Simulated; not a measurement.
CoPdO$_{2}$ (delafossite type, space group R-3m)

```
CoPdO2
1.0
    1.43097     0.82617     5.94471
   -1.43097     0.82617     5.94471
    0.00000    -1.65234     5.94471
Pd Co O
1 1 2
Cartesian
  0.00000   0.00000   0.00000
  0.00000   0.00000   8.91707
  0.00000   0.00000   2.01218
  0.00000   0.00000  15.82196
```

The slice is a (0001) plane (indices of the conventional cell) through the point (0.113, 0.113, 0.113) (fractional), spanned by u = [1 0 -1] and v = [-1 2 -1] in vectors of this cell: u (2.86 Å) and v (4.96 Å, at 90° to u). It covers one period; positions are fractions (u, v).

Level of theory: PBE (plane waves to 420 eV, PAW, scalar-relativistic). k mesh 16×16×16. Inside the PAW spheres the values are not all-electron values, and peaks at nuclei hang on which shells count as valence. CoPdO2 is run without spin polarisation and with no Hubbard U. CoPdO2, usually written PdCoO2, is a known metallic delafossite; the cell here was built from the delafossite prototype, not from a measured structure. CoPdO2 was relaxed with its symmetry unable to fall.

Three fields on this plane, each scaled to ten steps between its own extremes (0 low, 9 high; the total valence density on a logarithmic scale, the potential cut 8 eV below its top; x marks points blanked near nuclei; v = 0 in the bottom row):

Map A
```
|xxxx9410149xxx|
|xxxx7300037xxx|
|xxx841000148xx|
|99742000002479|
|33210000000123|
|11110001000111|
|22111244421112|
|32114799974112|
|21138xxxxx8311|
|1127xxxxxxx721|
|1139xxxxxxx931|
|0149xxxxxxx941|
|0149xxxxxxx941|
|0037xxxxxxx730|
|00148xxxxx8410|
|00024799974200|
|00001233321000|
|10001111111000|
|44211122211124|
|99741123211479|
|xxx831121138xx|
|xxxx7211127xxx|
|xxxx9311139xxx|
|xxxx9410149xxx|
```

Map B
```
|xxxx8532358xxx|
|xxxx7421247xxx|
|xxx853101358xx|
|99864200024689|
|77643110113467|
|66543222223456|
|77655555555567|
|77666789876667|
|77679xxxxx9767|
|6678xxxxxxx876|
|5579xxxxxxx975|
|4469xxxxxxx964|
|2358xxxxxxx853|
|1247xxxxxxx742|
|01358xxxxx8531|
|00246899986420|
|01134677764311|
|22234566654322|
|55555677765555|
|98766677766678|
|xxx976777679xx|
|xxxx8766678xxx|
|xxxx9755579xxx|
|xxxx9644469xxx|
```

Map C
```
|xxxx6888886xxx|
|xxxx7999997xxx|
|xxx689999986xx|
|45578999998755|
|44678999998764|
|23467899987643|
|00357888887530|
|00246666666420|
|00245xxxxx5420|
|2344xxxxxxx443|
|5555xxxxxxx555|
|7765xxxxxxx567|
|8886xxxxxxx688|
|9997xxxxxxx799|
|99986xxxxx6899|
|99987554557899|
|99987644467899|
|99876432346789|
|88875300035788|
|66664200024666|
|xxx542000245xx|
|xxxx4432344xxx|
|xxxx5555555xxx|
|xxxx5677765xxx|
```

Assign the maps to these fields: electron localisation function (ELF); valence electron density; electrostatic potential energy of an electron, from the cell's mean.

A is the electron localisation function (ELF); B is the valence electron density; C is the electrostatic potential energy of an electron, from the cell's mean.
